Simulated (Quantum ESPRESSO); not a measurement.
## SiO2 (changed cell): field gradients at the nuclei

```yaml
crystal:
  lattice:
    - [-2.45252, 2.45252, 3.72878]
    - [2.45252, -2.45252, 3.72878]
    - [2.45252, 2.45252, -3.72878]
  atoms:
    - { symbol: Si, position: [0.00000, 0.00000, 0.00000] }
    - { symbol: Si, position: [0.75000, 0.25000, 0.50000] }
    - { symbol: O, position: [0.37500, 0.22758, 0.35258] }
    - { symbol: O, position: [0.77242, 0.12500, 0.14742] }
    - { symbol: O, position: [0.87500, 0.02242, 0.64742] }
    - { symbol: O, position: [0.97758, 0.62500, 0.85258] }
```
The cell was made here from a computed Materials Project entry: strained by +2 % along the unique axis and by -1 % across it, atoms relaxed (PBE without dispersion, pw.x of a modified build of Quantum ESPRESSO, symmetry kept). The parent is SiO2 in I-42d; whether this form has been observed was not checked. Stability against distortions was not tested.

Convention: |Vzz| is the largest principal value, η_Q = (Vxx − Vyy)/Vzz, |C_Q| = |eQVzz/h|. Cores are frozen. Against all-electron runs on small test molecules, this scheme's |Vzz| missed by −6 % on Si, −2 to +6 % on O.

Quadrupole moments taken as inputs (sizes, barn, from the tables of PySCF and pymatgen): ¹⁷O 0.0256.

Task: What do the calculations give at each independent site (field gradients by the PAW reconstruction of the field gradient on a scalar-relativistic PBE ground state (Quantum ESPRESSO, JTH datasets), 22.5 Ha, k-mesh 6×6×6 through Γ)?

Result: 
```csv
site,site symmetry,Vzz (10²¹ V/m²),η_Q,∣C_Q∣ (MHz)
"Si (atoms 1, 2)",-4,-0.40,0.00,–
"O (atoms 3, 4, 5, 6)",2,9.17,0.24,5.67 (¹⁷O)
```
